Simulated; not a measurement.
ZnIn₂O₄ (spinel, Fd-3m) at seven volumes, r²SCAN (plane waves, PAW), atoms relaxed at each in a fixed cubic cell. One row is withheld.

```csv
V (Å³/atom),P (GPa),gap on the k-mesh (eV)
11.562,18.34,2.36
11.943,11.16,2.21
12.325,5.10,2.06
12.706,-0.01,1.92
13.087,?,?
13.468,-7.98,1.65
13.849,-11.05,1.52
```

### Question
Fit the shown pressures and predict the withheld one.

### Answer
Third-order Birch–Murnaghan: P = (3/2)B₀(x^(7/2) − x^(5/2))[1 + (3/4)(B′ − 4)(x − 1)] with x = (V₀/V)^(2/3). Least squares on the six rows gives V₀ = 12.705 Å³/atom, B₀ = 156.4 GPa, B′ = 4.62. At V = 13.087, x = 0.9804 and P = -4.33 GPa. The run itself gave -4.33 GPa.

### Question
Do the same for the gap.

### Answer
A parabola in y = ln(V/V₀) gives E_g = 1.92 + (-4.7)y + (0)y² eV; at y = 0.0296 that is 1.78 eV. The run gave 1.78 eV.

The cell is a constructed one: a structure type filled with these elements; the Crystallography Open Database copy checked does not list it. Whether it is the stable phase at ambient conditions was not checked. The cell was relaxed with r²SCAN under the symmetry of its start; its stability against distortions is not shown here. Spin–orbit coupling is left out wherever it is not named.

Potentials: the earlier of the program's two PAW sets. The files were generated under PBE; for other functionals the program regenerates the frozen cores, and for LDA and PBEsol the local potential too.
